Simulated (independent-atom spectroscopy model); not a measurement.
# Angle-resolved photoemission from 0.66 nm GaN on SrTiO₃

Model calculation of the angle-resolved photoelectron peak ratio of a uniform film on a substrate, with effective attenuation lengths from TPP-2M inelastic mean free paths (nominal band gaps) corrected for elastic scattering by the single-scattering albedo, Dirac-Hartree-Slater cross sections, magic-angle geometry in the dipole approximation. Angles are from the surface normal. Film GaN (5.51 g/cm³) on SrTiO₃ (5.12 g/cm³), photon energy 1253.6 eV, peaks Ga 3p3/2 (film) and O 1s (substrate).

Attenuation lengths: 1.86 nm for the film peak in the film, 1.25 nm for the substrate peak in the film and 1.25 nm in the substrate.

The ratio is R = R∞·[1 − exp(−d/(L_f cos θ))]/exp(−d/(L_s cos θ)), with L_f and L_s the first two lengths and R∞ = 0.7869 the ratio of the bulk signals, which holds the third.

```
emission angle (°)  film/substrate ratio
                 0                 0.399
                10                 0.407
                20                 0.435
                30                 0.487
                40                 0.582
                45                 0.656
                50                 0.760
                55                 0.912
```
